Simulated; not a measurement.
**How far is this TmN from the hull?**

The calculation used DFT PBE, scalar-relativistic, plane waves, PAW, and for the lanthanide a 4f-in-core norm-conserving potential. Settings: cutoff 690 eV, Γ-centred meshes spaced at most about 0.3 Å⁻¹, and about 0.25 Å⁻¹ or finer for metals (2π included), Gaussian smearing. No spin polarisation.

Formation energies are uncorrected and refer to the elements' standard structures at the same level (N₂ as a molecule).

Temperature and zero-point effects are left out.

The competitors are the elements and 1 reference phase of this chemical system (from databases or known types: TmN), relaxed at the same level; other known phases may be missing.

The candidate was reached from: HoIr type (Pm-3m).

```cif
data_structure
_symmetry_space_group_name_H-M 'Pm-3m'
_symmetry_Int_Tables_number 221
_cell_length_a 2.9416
_cell_length_b 2.9416
_cell_length_c 2.9416
_cell_angle_alpha 90.000
_cell_angle_beta 90.000
_cell_angle_gamma 90.000
_cell_volume 25.45
loop_
_atom_site_label
_atom_site_type_symbol
_atom_site_symmetry_multiplicity
_atom_site_Wyckoff_symbol
_atom_site_fract_x
_atom_site_fract_y
_atom_site_fract_z
_atom_site_occupancy
Tm1 Tm 1 a 0.00000 0.00000 0.00000 1
N1 N 1 b 0.50000 0.50000 0.50000 1
```

Q: Is it stable, and against what?

A: Not the lowest form: another structure of the same formula lies lower. Its formation energy is -0.810 eV/atom. The lowest competing phase at this composition is this:

```
phase      space group             source  share of atoms  ΔE_f (eV/atom)
  TmN  Fm-3m (No. 225)  Materials Project          1.0000          -1.803
```

The candidate lies 0.99 eV/atom above this phase. The candidate matches no cell in the subsets of the Crystallography Open Database and the Materials Project at hand. A phase this far over the hull is unlikely to be made. It has the caesium chloride type.

The lanthanide is trivalent by construction, without f bands, f moments or other valences. The reference runs of the other elements, and any phases without the lanthanide, used 420 eV, which shifts energies against them by under 10 meV/atom. The lanthanide's reference is the lowest of its hcp, dhcp and fcc cells.
